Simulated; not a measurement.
**From formation energies to a reaction energy: CaY3Cl2**

Theory: DFT PBE, scalar-relativistic, plane waves, PAW. All cells share a 420 eV cutoff and Γ-centred k meshes spaced at most about 0.3 Å⁻¹ (about 0.25 or finer for metals, 2π included). No spin polarisation.

Energies over the elements count from the elements' standard structures at the same level (Cl₂ as a molecule), with no fitted energy shifts.

All energies are static (0 K, no zero-point motion). In CaY3Cl2 P6/mmm an odd number of electrons in the primitive cell allows no gap without spin; a larger cell or a magnetic state could open one. A magnetic state wasn't ruled out in cells without spin, among them CaY3Cl2 P6/mmm.

A trial structure of CaY3Cl2 (reached from: CeSi2Ir3 type (P6/mmm); relaxed: space group P6/mmm (No. 191), a = 7.249 Å, c = 3.685 Å) has a formation energy of -0.642 eV/atom. At its composition the lowest mixture among the elements and 7 reference phases computed alike (others may be missing) consists of these:

| phase | source | ΔE_f (eV/atom) |
| --- | --- | --- |
| Y (solid) | element | 0.000 |
| CaCl2 (Pnnm) | COD | -2.449 |

Question: Write the balanced decomposition and find its energy per atom, per formula unit and per mole of formula units.

Answer: Balancing Ca, Y and Cl gives CaY3Cl2 → 3 Y + CaCl2. The left side holds 6 atoms, and the products take 3/6 (Y) and 3/6 (CaCl2) of them. The mixture therefore lies at 3/6 × (0.000) + 3/6 × (-2.449) = -1.225 eV/atom. The reaction energy is -1.225 − (-0.642) = -0.583 eV/atom. Times 6 atoms that is -3.498 eV per CaY3Cl2, and times 96.485 it is -338 kJ per mole of CaY3Cl2. Decomposition is downhill, so the trial structure is unstable against this mixture.
